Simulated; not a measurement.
With DFT-PBE with PAW potentials, ZrAl$_{3}$ in the Cu3Au type structure (Pm-3m) relaxes to a = 4.104 Å. Al has 12 nearest neighbours from 2.90 Å (cuboctahedral). Its formation energy from the elements is -0.46 eV/atom, with no fitted shifts.

Electronic character: metallic (no gap). Gap from PBE with spin–orbit coupling: none (metallic).

An equation-of-state fit gives a bulk modulus of 103 GPa. The relaxed-ion elastic constants in GPa are C11 = 180, C12 = 64.6, C44 = 72.9. The elastic constants imply a Debye temperature near 512 K. The phonon dispersion is stable (no imaginary branch). The highest mode at Γ lies at 319 cm⁻¹. Bader charges are Zr +0.69, Al -0.23 e.

The first step of the workflow began from a Materials Project structure, measured or hypothetical; the Crystallography Open Database copy checked does not list it. COD files the formula under space group No. 139, so this cell is another polymorph or a model. With Zr and Al taken as one species the cell has the higher symmetry Fm-3m, so it may be an ordered model of a mixed-site phase. Its standing as an ambient phase is unchecked. Symmetry was held in the PBE relaxation. No spin polarisation was allowed. As this level gives no gap, shear constants depend on the k-mesh and smearing (Fermi–Dirac, 0.1 eV here). As this level gives no gap, phonon frequencies hold no LO–TO term and depend on the k-mesh and smearing (Fermi–Dirac, 0.1 eV here). The references are the lowest solids computed at this level, not always the standard phases. Scalar-relativistic: spin–orbit coupling is off unless named, which matters more the heavier the elements.

Potentials: the later of the program's two PAW sets.
